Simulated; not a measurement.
A comparison from first-principles data. The current through a thin insulator falls as exp(−2kd), with k the slowest decay constant of states in the gap.

The yardstick is sapphire. The Fermi level is put at mid-gap. Of the planes computed for each crystal, the one with the slowest decay is listed. Wanted: the thickness for 8 decades of attenuation, and how many decades a 1.5 nm film gains over the reference.

Computed with a plane-wave PAW program, with an older set of its potentials. plane, in the cell as filed, gap, decay constant k, slowest state: r²SCAN, complex band structure, on cells taken as filed or relaxed beforehand.

Cells under pressure at the level used (negative: too large): sapphire −7 GPa. Spin–orbit coupling is left out unless named; no shift is given for La2O3, SrTiO3, CdSe.

| crystal | plane, in the cell as filed | gap on the mesh (eV) | k at mid-gap (1/Å) | planes computed | slowest state |
|---|---|---|---|---|---|
| sapphire (α-Al2O3), reference | (100) | 6.76 | 0.394 | 1 | at Γ |
| La2O3 (P-3m1) | (001) | 4.22 | 0.419 | 1 | at Γ |
| ZnS (4H polytype) | (001) | 2.75 | 0.175 | 1 | at Γ |
| TiO2 (anatase) | (001) | 2.56 | 0.408 | 1 | off Γ |
| SrTiO3 (cubic perovskite) | (111) | 2.26 | 0.295 | 1 | at Γ |
| CdSe (zinc blende) | (110) | 1.03 | 0.077 | 2 | at Γ |
| β-Si3N4 | (111) | 5.00 | 0.392 | 1 | at Γ |

Model: decades per nm = 2k × 10 Å/ln 10 = 8.686 k; thickness = 8/(decades per nm); extra decades of a 1.5 nm film = 1.5 × (row − reference).

Problem. Work out decades per nm, thickness and decades beyond the reference for La2O3.

Solution. 
1. decades per nm: 8.686 × 0.419 = 3.639
2. thickness: 8/3.639 = 2.20 nm
3. decades beyond the reference: 1.5 × (3.639 − 3.422) = 0.3

Problem. Put the candidates in order of decades per nm, highest first.

Solution. The same steps for every row:

| crystal | decades per nm | thickness (nm) | decades beyond the reference |
|---|---|---|---|
| sapphire (α-Al2O3), reference | 3.422 | 2.34 | 0.0 |
| La2O3 (P-3m1) | 3.639 | 2.20 | 0.3 |
| ZnS (4H polytype) | 1.520 | 5.26 | −2.9 |
| TiO2 (anatase) | 3.544 | 2.26 | 0.2 |
| SrTiO3 (cubic perovskite) | 2.562 | 3.12 | −1.3 |
| CdSe (zinc blende) | 0.669 | 11.96 | −4.1 |
| β-Si3N4 | 3.405 | 2.35 | 0.0 |

Ranking by decades per nm, highest first: La2O3 (3.639 ± 0.22) ≈ TiO2 (3.544 ± 0.21) ≈ sapphire (3.422 ± 0.21) ≈ β-Si3N4 (3.405 ± 0.20), SrTiO3 (2.562 ± 0.15), ZnS (1.520 ± 0.091), CdSe (0.669 ± 0.040). The ± follows from allowances picked for this note (decay constant k 6 %), carried to first order and added in quadrature; ≈ joins neighbours closer than their two ± added in quadrature. 0 of the 6 others clearly beat the reference on this figure.

Problem. How does decay constant k vary with gap across these crystals?

Solution. The usual expectation is that decay constant k rises with gap (in a two-band picture k at mid-gap grows as the square root of gap times mass). These rows show that weakly (rank correlation 0.54 over 7 rows); without TiO2 it is 0.77.

The gaps are the functional's own, as a rule smaller than measured ones, and k shrinks with them; planes not computed could decay more slowly; interface matching and symmetry filtering by the electrodes are not included. Where several phases of a formula are at hand, those over 0.1 eV/atom above the lowest were not drawn (by r²SCAN where it compared them, else by the largest value; a layered or molecular lowest phase counts only with a dispersion term); other phases could lie lower still. Crystals of Pb, Bi, Tl or Hg, those whose gap spin–orbit coupling moves by over 0.3 eV, and those of Te, I or Sb with no such test at hand were not drawn. The rows are a sample and no shortlist: familiar crystals first, some related and some not, whatever their agreement with measurement; tables with many equal figures were not kept. Limits of the draw: gap over 1 eV, no layered crystals, primitive or conventional cells alone; no unfamiliar magnets, and cubic perovskites only if shown or known to be stable. As a rule kept out of such tables: 4f compounds, open-shell compounds run without a Hubbard term, cells found unstable in the tests at hand, cells close to a higher symmetry, and runs set to a pressure or over 12 % in volume from the crystal's fullest run.
